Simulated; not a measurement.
Input file for the program:

Input:
```yaml
crystal:
  lattice:
    - [3.5703021062, 0.0, 0.0]
    - [-1.7851510531, 3.0919723232, 0.0]
    - [0.0, 0.0, 5.7567206648]
  atoms:
    - { symbol: Al, position: [0.0, 0.0, 0.0] }
    - { symbol: Al, position: [0.0, 0.0, 0.5] }
    - { symbol: P, position: [0.3333333333, 0.6666666667, 0.25] }
    - { symbol: P, position: [0.6666666667, 0.3333333333, 0.75] }
kpoints:
  mp_grid: { grid: [13, 13, 7] }
hamiltonian:
  xc: pbesol
  pseudopotentials: { paw: { folder: ./paw }, kind: paw }
scf:
  occupations: { method: fermi_dirac, width: 0.1 }
phonons:
  method: dfpt
  response_accuracy: low
  eigenvectors: true
  rigid_motions: translations
```

Output (shortened):

```
Pseudopotential: Al, paw, valence charge 3
Pseudopotential: P, paw, valence charge 5
Functional definition: PBEsol
Crystal: 4 atoms, lattice volume = 63.550 Å³
Basis set: ecut = 420 eV, 1237 PW (Γ), exchange–correlation on 48×48×80 points (8 copies of the dense FFT grid, shifted against one another)
Bands: 12, of which v1, the nominal top of the filled ones, is band 8 counted from 1 (7 counted from 0)
Symmetry: 24 space group operations
k-points: 322 of 1183 (irreducible under 2 space group operations, time reversal used)
SCF iter   1: F=—  HF=-2531.162489 eV  |F-HF|=—  |Δ(HF+E_count)|=         —  Δρ=3.67e-2  dr2=1.03e0  ethr=3.10e-3  ⟨swp⟩=6.9  Hψ=29969  notcnv=0
preconditioner: auto → none
SCF iter   2: F=—  HF=-2530.925417 eV  |F-HF|=—  |Δ(HF+E_count)|=   2.37e-1  Δρ=2.16e-2  dr2=3.24e-1  ethr=3.10e-3  ⟨swp⟩=1.9  Hψ=6914  notcnv=0
SCF iter   3: F=—  HF=-2530.809299 eV  |F-HF|=—  |Δ(HF+E_count)|=   1.16e-1  Δρ=2.49e-3  dr2=6.74e-3  ethr=2.02e-3  ⟨swp⟩=3.0  Hψ=7276  notcnv=0
SCF iter   4: F=—  HF=-2530.807184 eV  |F-HF|=—  |Δ(HF+E_count)|=   2.12e-3  Δρ=5.70e-4  dr2=1.64e-4  ethr=4.21e-5  ⟨swp⟩=2.0  Hψ=6315  notcnv=0
SCF iter   5: F=—  HF=-2530.807139 eV  |F-HF|=—  |Δ(HF+E_count)|=   4.51e-5  Δρ=8.32e-5  dr2=3.55e-6  ethr=1.03e-6  ⟨swp⟩=2.6  Hψ=6576  notcnv=0
SCF iter   6: F=—  HF=-2530.807138 eV  |F-HF|=—  |Δ(HF+E_count)|=   3.38e-7  Δρ=8.01e-6  dr2=3.39e-8  ethr=2.22e-8  ⟨swp⟩=2.5  Hψ=6777  notcnv=0
SCF iter   7: F=—  HF=-2530.807138 eV  |F-HF|=—  |Δ(HF+E_count)|=   1.48e-7  Δρ=8.41e-7  dr2=4.92e-10  ethr=2.12e-10  ⟨swp⟩=2.3  Hψ=6400  notcnv=0
SCF iter   8: F=-2530.807138 eV  HF=-2530.807138 eV  |F-HF|=1.36e-12  |Δ(HF+E_count)|=  3.05e-11  Δρ=1.24e-7  dr2=9.86e-12  ethr=1.00e-12  ⟨swp⟩=6.6  Hψ=27175  notcnv=0
SCF 1 converged in 8 iterations: F = -2530.807138 eV  dr2 = 9.86e-12
DFPT response loops at Γ: preconditioner auto → Kerker (q_TF=auto, 2.168 Å⁻¹) (partly filled bands, converged f_vac=0.000) …
SCF converged after 8 iterations
Free energy (F): -2530.807138 eV
Harris-Foulkes:  -2530.807138 eV  (|F-HF|=1.36e-12)
Internal energy: -2530.783676 eV  (E = F + TS)
E sigma→0 (E₀):  -2530.795407 eV
Entropy (-TS):   -0.023462 eV (-5.866 meV/atom)
Fermi energy:    8.349925 eV
--- Per-component energies (eV) ---
  E_band       = 49.194556
  E_kinetic    = 187.865864
  E_local      = -69.538525  (includes V_loc(G=0)·N_el)
  E_nonlocal   = 84.104674
  E_hartree    = 26.580029
  E_xc         = -221.792197
  E_vxc        = -184.410678  (∫ρ·V_xc dr)
  E_paw        = -1999.617084  (= ΣΔE_a)
  E_vpaw       = -21.986810  (= ΣTr[D̂ρ^β])
  E_aug_tail   = -0.000005  (compensation charges beyond the density's cutoff)
  E_ewald      = -538.516903
  E_core_change = 0.130470  (= ΣΔE_core)
  E_smearing   = -0.023462  (= −TS)
  E_closure    = 0.000000  (closes the sum)
  Σ components = -2530.807138   (vs F -2530.807138, Δ=0.00e0)
  [band-id]    e_kinetic+e_local+e_nonlocal+2·e_hartree+e_vxc+e_vpaw+e_augmentation_tail = 49.194578   (vs E_band 49.194556, Δ=2.25e-5)
--- Band table (eV; the first three rows and the last of 322) ---
  k-point 0: bands = ["-5.0589", "-2.2551", "0.8291", "7.8400", "7.8400", "8.1155", "8.1155", "8.8510", "11.1817", "11.3391", "13.3825", "13.5038"]
  k-point 1: bands = ["-4.9787", "-2.5665", "1.2873", "7.8679", "7.8679", "8.1195", "8.1195", "8.1490", "11.2723", "11.3588", "13.1835", "13.1835"]
  k-point 2: bands = ["-4.7400", "-3.1913", "2.3488", "6.7345", "7.9406", "7.9406", "8.1204", "8.1204", "11.3747", "11.4043", "12.7341", "12.7341"]
  k-point 321: bands = ["-2.4436", "-2.0592", "2.4160", "2.4575", "4.1890", "4.2006", "6.4549", "7.4770", "10.8181", "10.9801", "12.6993", "13.0092"]
--- Phonons (Γ-DFPT): 4 representative perturbations + reference, on 322 of 1183 k-points (Σ response iterations 12) ---
  ASR residual: 2.857e-5 → 0.000e0 eV/Å²; symmetrization residual: 1.123e-5 eV/Å²
  ASR residual per site (eV/Å²): 2.86e-5 2.86e-5 2.00e-5 2.00e-5
  Γ frequencies (cm⁻¹): 0.00 0.00 0.00 189.69 189.69 240.66 261.99 261.99 313.39 323.73 323.73 422.91
  non-analytic LO–TO correction: not included (Born effective charges unavailable; polar crystals: no LO–TO splitting at Γ)
```

Cost: very roughly 2.4 core-minutes on shared cores.

Space group P6_3/mmc (NiAs type). The start of the workflow was typed in or built on a structure type; neither database checked (COD, Materials Project) lists it. It is not the phase usual at ambient conditions (space group No. 216). The PBEsol relaxation kept the symmetry of its start; of distortions, only those at the zone centre were tested. As this level gives no gap, phonon frequencies hold no LO–TO term and depend on the k-mesh and smearing (Fermi–Dirac, 0.1 eV here).

Potentials: the earlier of the program's two PAW sets. The files were generated under PBE; for other functionals the program regenerates the frozen cores, and for LDA and PBEsol the local potential too.

The program is a plane-wave DFT code.
